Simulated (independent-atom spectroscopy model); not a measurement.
## X-ray reflectivity of Zr / Si

Model calculation of the specular X-ray reflectivity by Parratt recursion with Névot-Croce roughness and Henke factors; no beam divergence or background; θ is the grazing angle of incidence, not 2θ. Photon energy 6930.3 eV; layers from the top.

```csv
layer,density (g/cm³),thickness (nm),roughness of its top (nm)
Zr,5.74,2.38,0.39
Si,2.33,substrate,0.79
```

(θ (°), log₁₀ R): (0.100, -0.02), (0.150, -0.03), (0.200, -0.05), (0.250, -0.11), (0.300, -0.73), (0.350, -1.04), (0.400, -1.25), (0.450, -1.42), (0.500, -1.57), (0.550, -1.70), (0.600, -1.82), (0.650, -1.93), (0.700, -2.04), (0.750, -2.15), (0.800, -2.25), (0.850, -2.35), (0.900, -2.45), (0.950, -2.55), (1.000, -2.65), (1.050, -2.75), (1.100, -2.85), (1.150, -2.95), (1.200, -3.05), (1.250, -3.15), (1.300, -3.25), (1.350, -3.36), (1.400, -3.46), (1.450, -3.56), (1.500, -3.67), (1.550, -3.77), (1.600, -3.87), (1.650, -3.97), (1.700, -4.07), (1.750, -4.16), (1.800, -4.25), (1.850, -4.34), (1.900, -4.42), (1.950, -4.50), (2.000, -4.57), (2.050, -4.64), (2.100, -4.70), (2.150, -4.76), (2.200, -4.81), (2.250, -4.87), (2.300, -4.92), (2.350, -4.97), (2.400, -5.02), (2.450, -5.07), (2.500, -5.12), (2.550, -5.17), (2.600, -5.22), (2.650, -5.27), (2.700, -5.33), (2.750, -5.38), (2.800, -5.44), (2.850, -5.49), (2.900, -5.55), (2.950, -5.61), (3.000, -5.66), (3.050, -5.72)

The reflectivity stays below one half from 0.3° on. Away from its ends the grid shows no minima deeper than 0.02 in log₁₀ R, and log₁₀ R is -5.7 at 3.05°.
